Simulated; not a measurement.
Y2NO2:
```yaml
crystal:
  lattice:
    - [3.55816, 0.00000, 0.00000]
    - [-1.77908, 3.08145, 0.00000]
    - [0.00000, 0.00000, 35.00000]
  atoms:
    - { symbol: O, position: [0.33333, 0.66667, 0.43672] }
    - { symbol: Y, position: [0.66667, 0.33333, 0.45731] }
    - { symbol: N, position: [0.00000, 0.00000, 0.50000] }
    - { symbol: Y, position: [0.33333, 0.66667, 0.54269] }
    - { symbol: O, position: [0.66667, 0.33333, 0.56328] }
```
The run is spin-polarised; directions of the spins, atom by atom: 0 0 ↑ 0 0.
Free-standing layer in the xy plane with vacuum along z and no interaction between images.

Relaxed with r²SCAN+D4.

**Question.** All from r²SCAN+D4 (plane waves, PAW), unless another level is named. Give the electronic character of the ferromagnetic state, which is not the lowest spin order found.

**Answer.** metallic.

**Question.** Predict the work function of the same ferromagnetic state.

**Answer.** 6.01 eV.

Space group P-3m1 (M2XT2 MXene (fcc sites)-type). The layer was typed in or built on a layer type; whether it exists free-standing was not checked. The r²SCAN+D4 relaxation kept the symmetry of its start; its stability against distortions is not shown here. Spin order of the final state: ferromagnetic. This is not the ground state: on coarse meshes, a striped antiferromagnetic order in a doubled cell came out lower in energy (-1849.846 against -1849.8441 eV/atom), and it has a gap of about 0.44 eV. Of these two orders, only the ferromagnetic one is metallic. Other orbital occupations within this spin state were not tried. No Hubbard U is applied.

Potentials: the later of the program's two PAW sets.
